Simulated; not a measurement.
KF (rock salt, Fm-3m) under volume change, the unnamed program at the PBEsol level (PAW), scaled uniformly.

```
V (Å³/atom)  E − E(relaxed) (meV/atom)     P (GPa)  gap on the k-mesh (eV)
-----------  -------------------------  ----------  ----------------------
16.998                            18.8        3.95                    6.66
17.558                      (withheld)  (withheld)              (withheld)
18.118                      (withheld)  (withheld)              (withheld)
18.679                             0.0        0.00                    6.15
19.239                             1.7       -0.91                    6.00
19.799                             6.2       -1.67                    5.87
20.360                            13.2       -2.31                    5.74
```

Question: What belongs in the gaps?

Answer: 
- 17.558, E − E(relaxed) (meV/atom): 7.8
- 17.558, P (GPa): 2.39
- 17.558, gap on the k-mesh (eV): 6.48
- 18.118, E − E(relaxed) (meV/atom): 1.9
- 18.118, P (GPa): 1.09
- 18.118, gap on the k-mesh (eV): 6.31

Question: What does a third-order Birch–Murnaghan fit give for V₀, B₀ and B′?

Answer: V₀ = 18.68 Å³/atom, B₀ = 33.2 GPa, B′ = 5.0.

Question: How does the gap respond to pressure near equilibrium?

Answer: dE_g/d ln V ≈ -5.1 eV, so dE_g/dP = −(dE_g/d ln V)/B₀ ≈ 150 meV/GPa (for the gap sampled on this mesh).

Symmetry was held in the PBEsol relaxation.

Potentials: the later of the program's two PAW sets.
